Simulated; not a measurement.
One crystal and one scan (frozen-phonon scan) at two levels, PBE (plane waves to 420 eV, PAW, scalar-relativistic) and PBEsol (plane waves to 420 eV, PAW, scalar-relativistic), each from its own relaxed cell and on its own mesh.

The crystal is hypothetical SnSe (zinc blende); a phonon pattern at X = (0.5, 0.5, 0.0) is frozen into a 4-atom cell, Q being the largest atomic displacement.

SnSe was placed on the zincblende prototype; in this space group it isn't among the measured cells at hand, so it is a hypothetical phase, unless it forms under other conditions; the measured ambient cells at hand have space group No. 62. SnSe was relaxed with its symmetry unable to fall. As the smearing reaches across the gap at some points, energies and forces of such displacements shift with the k mesh and the smearing. With partly filled bands, energies and forces of such displacements shift with the k mesh and the smearing.

```tsv
quantity	run 1	run 2
Lattice constant a (Å)	6.779	6.657
Depth of the well (fit) (meV/cell)	37	51
```

Question: Which run is which level?

Answer: Run 1 is PBE, run 2 is PBEsol. PBE gives the higher value for: lattice constant a. PBE gives the lower value for: depth of the well. Under PBEsol the bands of undisplaced SnSe overlap by about 0.2 eV. Both give the same shape of the curve: a double well: the undisplaced structure is a maximum between two minima. Neither level is exact: the differences show how much the result hangs on the functional.

(For displaced atoms, the force is minus the slope of the energy, and its curvature is a force constant, which sets phonon frequencies.)
